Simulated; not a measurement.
ZnBi2O4: from a guess to a relaxed structure

Level of theory: DFT PBE, scalar-relativistic, plane waves, PAW. Cutoff 420 eV, Gaussian smearing, Γ-centred meshes. Cell and atoms relax first on a coarse mesh, the cell is then made exact in the group found at 0.06 to 0.08 Å, and last on a converged mesh; the steps can't lower the symmetry of their start. No spin polarisation.

The guess for ZnBi2O4 was proposed by analogy with related compounds (Pbam, No. 55). Its size is a guess.

```
CELL_PARAMETERS angstrom
6.10000 0.00000 0.00000
0.00000 10.10000 0.00000
0.00000 0.00000 3.50000
ATOMIC_POSITIONS crystal
Zn 0.50000 0.50000 0.00000
Zn 0.00000 0.00000 0.00000
Bi 0.93400 0.68000 0.50000
Bi 0.06600 0.32000 0.50000
Bi 0.43400 0.82000 0.50000
Bi 0.56600 0.18000 0.50000
O 0.62300 0.69000 0.00000
O 0.37700 0.31000 0.00000
O 0.73000 0.45500 0.50000
O 0.27000 0.54500 0.50000
O 0.12300 0.81000 0.00000
O 0.87700 0.19000 0.00000
O 0.23000 0.04500 0.50000
O 0.77000 0.95500 0.50000
```

The zero of energy is the elements' standard structures at the same level (O₂ as a molecule); no fitted shifts are applied.

Question: Where does the relaxation end?

Answer: The symmetry stays Pbam (No. 55). The volume per atom grows by 8.2 %, from 15.4 to 16.7 Å³. The shortest distance goes from 2.06 Å (Zn–O) to 1.99 Å (Zn–O). Conventional cell: a = 5.556 Å, b = 11.485 Å, c = 3.657 Å. Around Zn lie 2 O at 1.99 Å and 4 O at 2.35 Å; Bi is surrounded by 4 O at 2.15–2.30 Å; O on its first site is surrounded by 1 Zn at 1.99 Å and 2 Bi at 2.25 Å; O on its second site has 1 Bi at 2.15 Å, 1 Bi at 2.30 Å and 2 Zn at 2.35 Å.

```cif
data_structure
_symmetry_space_group_name_H-M 'Pbam'
_symmetry_Int_Tables_number 55
_cell_length_a 5.5562
_cell_length_b 11.4853
_cell_length_c 3.6571
_cell_angle_alpha 90.000
_cell_angle_beta 90.000
_cell_angle_gamma 90.000
_cell_volume 233.38
loop_
_atom_site_label
_atom_site_type_symbol
_atom_site_symmetry_multiplicity
_atom_site_Wyckoff_symbol
_atom_site_fract_x
_atom_site_fract_y
_atom_site_fract_z
_atom_site_occupancy
Zn1 Zn 2 a 0.50000 0.50000 0.00000 1
Bi1 Bi 4 h 0.90155 0.64408 0.50000 1
O1 O 4 g 0.66614 0.65316 0.00000 1
O2 O 4 h 0.75750 0.47013 0.50000 1
```

Question: Give its energy and gap.

Answer: The formation energy is −1.126 eV/atom and the gap on the 6×4×8 mesh of the 14-atom cell is 1.79 eV.

Whether it is stable depends on the other phases of the system, which aren't compared here.

The last run used Gaussian smearing of 0.02 eV. Spin–orbit coupling, which can matter for Bi, is left out. Kohn–Sham gaps at this level usually fall short of measured ones. The missing spin–orbit coupling can work the other way here. Symmetry constrained the relaxation, so the result can be a saddle point.

Of two of the runs behind this (inputs of 14 atoms; 1 unconverged or failed), the shorter lasted 94 s of wall time and the longer 3.2 min, on 1 to 4 threads of Intel Xeon Platinum 8259CL (Skylake/Cascade Lake). Launch command of the longer: `dft run input.yaml --threads 1 --pin off --max-ram 2560MiB --backend cpu --events-out ev --progress --plain --runs-dir out`. The hosts were shared with other jobs. The program was a development build.
